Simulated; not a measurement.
Ba2HfS4:
Space group I4/mmm (No. 139); a = 4.9462 Å, b = 4.9462 Å, c = 15.8032 Å, α = 90.00°, β = 90.00°, γ = 90.00°

```json
[
 {"atom": "Ba", "site": "4e", "symmetry": "4mm", "x": "0.0000", "y": "0.0000", "z": "0.3578"},
 {"atom": "Hf", "site": "2a", "symmetry": "4/mmm", "x": "0.0000", "y": "0.0000", "z": "0.0000"},
 {"atom": "S", "site": "4c", "symmetry": "mmm.", "x": "0.0000", "y": "0.5000", "z": "0.0000"},
 {"atom": "S", "site": "4e", "symmetry": "4mm", "x": "0.0000", "y": "0.0000", "z": "0.1621"}
]
```
(The calculation used a cell of 7 atoms; values per cell refer to that cell.)

Relaxed at zero pressure with r²SCAN in a plane-wave PAW code.

The volume is lowered by 6 % and shape and atoms relax at that volume. What pressure results, and how do the axes share the change?

4.4 GPa; a -2.0 %, b -2.0 %, c -2.1 %; the energy rises by 21 meV/atom.

The gap sampled on the k-mesh is 1.18 eV before. And after?

1.07 eV.

Give the new structure.


Space group I4/mmm (No. 139); a = 4.848 Å, b = 4.848 Å, c = 15.464 Å, α = 90.00°, β = 90.00°, γ = 90.00°

```tsv
atom	site	symmetry	x	y	z
Ba	4e	4mm	0.0000	0.0000	0.3577
Hf	2a	4/mmm	0.0000	0.0000	0.0000
S	4c	mmm.	0.0000	0.5000	0.0000
S	4e	4mm	0.0000	0.0000	0.1640
```

The phase is kept; no other phase was compared at this pressure.

The first step of the workflow began from a Materials Project structure, measured or hypothetical; the Crystallography Open Database copy checked does not list it. Whether it is the stable phase at ambient conditions was not checked. The r²SCAN relaxation kept the symmetry of its start; whether a distortion lowers the energy is not shown. The run is not spin-polarised. Spin–orbit coupling is left out wherever it is not named.

Potentials: the later of the program's two PAW sets.
